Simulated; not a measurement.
Al₂CdS₄:
```cif
data_Al4Cd2S8
_chemical_formula_sum 'Al4 Cd2 S8'
_space_group_name_H-M_alt 'I-4'
_space_group_IT_number 82
_space_group_name_Hall 'I -4'
_cell_length_a 5.63440
_cell_length_b 5.63440
_cell_length_c 10.27281
_cell_angle_alpha 90.000
_cell_angle_beta 90.000
_cell_angle_gamma 90.000
loop_
_atom_site_label
_atom_site_type_symbol
_atom_site_symmetry_multiplicity
_atom_site_Wyckoff_symbol
_atom_site_fract_x
_atom_site_fract_y
_atom_site_fract_z
_atom_site_occupancy
Al1 Al 2 b 0.00000 0.00000 0.50000 1
Al2 Al 2 d 0.50000 0.00000 0.25000 1
Cd1 Cd 2 a 0.00000 0.00000 0.00000 1
S1 S 8 g 0.23626 0.22007 0.36617 1
```
(The calculation used a cell of 7 atoms; values per cell refer to that cell.)

Relaxed with PBE.

Problem. Which orbitals make up the states near the band edges in PBE (plane waves, PAW)?

Solution. Top 1 eV of the valence band: S 3p 92 %. Bottom 1 eV of the conduction band: Cd 5s 39 %, S 3p 17 %, S 3s 15 %, Al 3p 10 %, Al 3s 10 %, outside the projected shells 8 %. Projections are on Löwdin-orthogonalised atomic valence shells; empty p or d shells of many metals are not among them.

Problem. Tabulate the density of states.

Solution. States/eV per cell of 7 atoms, in 0.25 eV bins, energy from the valence-band maximum.

| E (eV) | total | S 3p | Cd 4d | Al 3p |
|---|---|---|---|---|
| -7.85 | 0.00 | 0.00 | 0.00 | 0.00 |
| -7.60 | 0.00 | 0.00 | 0.00 | 0.00 |
| -7.35 | 0.00 | 0.00 | 0.00 | 0.00 |
| -7.10 | 19.85 | 0.96 | 18.35 | 0.17 |
| -6.85 | 20.15 | 0.40 | 19.48 | 0.07 |
| -6.60 | 0.00 | 0.00 | 0.00 | 0.00 |
| -6.35 | 0.00 | 0.00 | 0.00 | 0.00 |
| -6.10 | 0.00 | 0.00 | 0.00 | 0.00 |
| -5.85 | 0.00 | 0.00 | 0.00 | 0.00 |
| -5.60 | 0.00 | 0.00 | 0.00 | 0.00 |
| -5.35 | 0.00 | 0.00 | 0.00 | 0.00 |
| -5.10 | 1.09 | 0.63 | 0.03 | 0.02 |
| -4.85 | 4.77 | 2.83 | 0.09 | 0.24 |
| -4.60 | 2.34 | 1.40 | 0.06 | 0.10 |
| -4.35 | 1.36 | 0.82 | 0.03 | 0.15 |
| -4.10 | 3.44 | 2.10 | 0.08 | 0.28 |
| -3.85 | 3.45 | 2.10 | 0.07 | 0.32 |
| -3.60 | 1.90 | 1.16 | 0.03 | 0.20 |
| -3.35 | 2.04 | 1.30 | 0.03 | 0.22 |
| -3.10 | 3.02 | 2.03 | 0.04 | 0.54 |
| -2.85 | 4.28 | 3.02 | 0.05 | 0.87 |
| -2.60 | 5.72 | 4.15 | 0.07 | 1.11 |
| -2.35 | 5.93 | 4.42 | 0.06 | 0.94 |
| -2.10 | 3.61 | 2.81 | 0.05 | 0.47 |
| -1.85 | 6.23 | 5.05 | 0.08 | 0.65 |
| -1.60 | 4.90 | 4.05 | 0.07 | 0.45 |
| -1.35 | 6.30 | 5.40 | 0.10 | 0.47 |
| -1.10 | 7.65 | 6.76 | 0.12 | 0.40 |
| -0.85 | 5.03 | 4.50 | 0.10 | 0.18 |
| -0.60 | 6.38 | 5.81 | 0.10 | 0.18 |
| -0.35 | 8.66 | 7.99 | 0.12 | 0.21 |
| -0.10 | 7.91 | 7.44 | 0.10 | 0.12 |
| 0.15 | 0.00 | 0.00 | 0.00 | 0.00 |
| 0.40 | 0.00 | 0.00 | 0.00 | 0.00 |
| 0.65 | 0.00 | 0.00 | 0.00 | 0.00 |
| 0.90 | 0.00 | 0.00 | 0.00 | 0.00 |
| 1.15 | 0.00 | 0.00 | 0.00 | 0.00 |
| 1.40 | 0.00 | 0.00 | 0.00 | 0.00 |
| 1.65 | 0.00 | 0.00 | 0.00 | 0.00 |
| 1.90 | 0.00 | 0.00 | 0.00 | 0.00 |
| 2.15 | 0.00 | 0.00 | 0.00 | 0.00 |
| 2.40 | 0.00 | 0.00 | 0.00 | 0.00 |
| 2.65 | 0.00 | 0.00 | 0.00 | 0.00 |
| 2.90 | 0.07 | 0.01 | 0.00 | 0.00 |
| 3.15 | 0.16 | 0.03 | 0.00 | 0.01 |
| 3.40 | 0.35 | 0.07 | 0.00 | 0.03 |
| 3.65 | 1.21 | 0.20 | 0.00 | 0.17 |
| 3.90 | 3.54 | 0.63 | 0.00 | 0.73 |
| 4.15 | 3.05 | 0.54 | 0.00 | 0.82 |
| 4.40 | 2.94 | 0.50 | 0.00 | 0.93 |
| 4.65 | 5.07 | 0.85 | 0.01 | 1.57 |
| 4.90 | 7.44 | 1.45 | 0.01 | 1.94 |
| 5.15 | 3.87 | 0.79 | 0.00 | 0.98 |
| 5.40 | 3.91 | 0.78 | 0.00 | 1.12 |
| 5.65 | 5.29 | 0.96 | 0.01 | 1.78 |
| 5.90 | 4.13 | 0.71 | 0.00 | 1.56 |
| 6.15 | 3.27 | 0.52 | 0.00 | 1.08 |
| 6.40 | 4.75 | 0.71 | 0.00 | 1.55 |
| 6.65 | 5.53 | 0.75 | 0.00 | 1.50 |
| 6.90 | 4.30 | 0.51 | 0.00 | 1.16 |
| 7.15 | 6.00 | 0.70 | 0.00 | 1.65 |
| 7.40 | 6.12 | 0.65 | 0.00 | 1.63 |

The cell is a constructed one: a structure type filled with these elements; the Crystallography Open Database files this formula in space group No. 82, but the cells were not matched. Its standing as an ambient phase is unchecked. Symmetry was held in the PBE relaxation; whether a distortion lowers the energy is not shown. Scalar-relativistic: spin–orbit coupling is off unless named, which matters more the heavier the elements.

Potentials: the later of the program's two PAW sets.
